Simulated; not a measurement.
# Formation energy of Ra₃Ga in the antiAuCu3 structure

The computed numbers are results of PBEsol, scalar-relativistic (no spin polarisation) in a plane-wave PAW code at 600 eV, Γ-centred 6×6×6 mesh, 0.05 eV Gaussian smearing; PAW files: the program's generated set soft_2.

The structure was built from a prototype; whether the compound forms in it isn't claimed.

The structure is cubic, space group Pm-3m (No. 221). The conventional cell has a = 5.623 Å, b = 5.623 Å, c = 5.623 Å, α = 90.00°, β = 90.00°, γ = 90.00°. Ra (site symmetry 4/mmm) is surrounded by 8 Ra at 3.98 Å and 4 Ga at 3.98 Å. Around Ga (site symmetry m-3m) lie 12 Ra at 3.98 Å. (Shells end 15 % past the nearest neighbour.)

The elements were computed in their standard states with the same datasets, cutoff and functional (metals past bismuth relaxed, though not below 94.5 % of their measured volumes, the rest of the way estimated from pressure and bulk modulus). Absolute energies hang on the potentials; compare differences alone.

Energy of the relaxed cell (4 atoms, smearing extrapolated to zero): -49299.050 eV. Elements, in eV/atom: Ra -15185.392, Ga -3743.204.

**Question.** What is the formation energy?

**Answer.** [-49299.050 − (3 × -15185.392 + 1 × -3743.204)] / 4 = 0.08 eV/atom, or 8 kJ per mole of atoms.

The value is for 0 K, without zero-point energy. A positive value means that this structure is unstable even against the elements at this level.

The calculation's cell holds 73 valence electrons, an odd number. Without magnetic order each band takes two, so one stays part-filled and the crystal must be a metal.

These numbers lack spin–orbit coupling.

Time and hardware: 5 of the runs behind this (PBEsol single point; inputs of 4 atoms) took 9.8 to 42 s of wall time each (median 11 s), on 4 threads (processor not recorded). The program was a development build.
